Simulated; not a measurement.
Ge (β-Sn type, I4_1/amd) at seven volumes, plane-wave PAW LDA, shape and atoms relaxed at each. One row is withheld.

```
V (Å³/atom)  P (GPa)
-----------  -------
16.280          9.99
16.817          6.08
17.353             ?
17.890          0.00
18.427         -2.32
18.963         -4.25
19.500         -5.88
```

**Question.** Fit the shown pressures and predict the withheld one.

**Answer.** Third-order Birch–Murnaghan: P = (3/2)B₀(x^(7/2) − x^(5/2))[1 + (3/4)(B′ − 4)(x − 1)] with x = (V₀/V)^(2/3). Least squares on the six rows gives V₀ = 17.891 Å³/atom, B₀ = 84.19 GPa, B′ = 4.86. At V = 17.353, x = 1.0206 and P = 2.77 GPa. The run itself gave 2.77 GPa.

This is a known high-pressure phase of the composition, computed here at the pressures in the table and at zero temperature. The cell was relaxed with LDA under the symmetry of its start; whether a distortion lowers the energy is not shown.

Potentials: the earlier of the program's two PAW sets. The files were generated under PBE; for other functionals the program regenerates the frozen cores, and for LDA and PBEsol the local potential too.
